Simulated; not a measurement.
Zr₂Si:
```yaml
crystal:
  lattice:
    - [-3.31533, 3.31533, 2.64757]
    - [3.31533, -3.31533, 2.64757]
    - [3.31533, 3.31533, -2.64757]
  atoms:
    - { symbol: Zr, position: [0.65758, 0.15758, 0.81516] }
    - { symbol: Zr, position: [0.34242, 0.84242, 0.18484] }
    - { symbol: Zr, position: [0.15758, 0.34242, 0.50000] }
    - { symbol: Zr, position: [0.84242, 0.65758, 0.50000] }
    - { symbol: Si, position: [0.25000, 0.25000, 0.00000] }
    - { symbol: Si, position: [0.75000, 0.75000, 0.00000] }
```

Relaxed with r²SCAN. Special points in fractions of this cell's reciprocal vectors: Γ (0.000, 0.000, 0.000); X (0.000, 0.000, 0.500); M (-0.500, 0.500, 0.500); Z (0.409, 0.409, -0.409); Z0 (-0.409, 0.591, 0.409); P (0.250, 0.250, 0.250); N (0.000, 0.500, 0.000).

List the band energies nearest the Fermi level at these points for DFT-r²SCAN with PAW potentials.

In eV from the Fermi level; about four levels below and three above (degenerate sets whole), none deeper than 8.9 eV; points with the same levels are listed once.

```csv
k,below,above
Γ,-1.26 -1.26 -1.13 -0.60,1.78 1.82 1.97
X,-1.40 -1.12 -0.71 -0.25,1.14 1.24 1.50
M,-2.11 -2.11 -1.69 -0.85 -0.55,0.22 0.26 0.32 0.32
Z,-1.80 -0.90 -0.30 -0.21,0.46 0.46 0.69
P,-0.81 -0.81 -0.66 -0.66,0.25 0.25 2.13 2.13
N,-0.76 -0.76 -0.59 -0.59,0.29 0.29 1.80 1.80
```

Space group I4/mcm. The workflow started from a Materials Project entry (that database holds measured and hypothetical structures alike); the Crystallography Open Database files this formula in space group No. 140, but the cells were not matched. Its standing as an ambient phase is unchecked. The r²SCAN relaxation kept the symmetry of its start; its stability against distortions is not shown here. No spin polarisation was allowed. Scalar-relativistic: spin–orbit coupling is off unless named, which matters more the heavier the elements.

Potentials: the later of the program's two PAW sets.
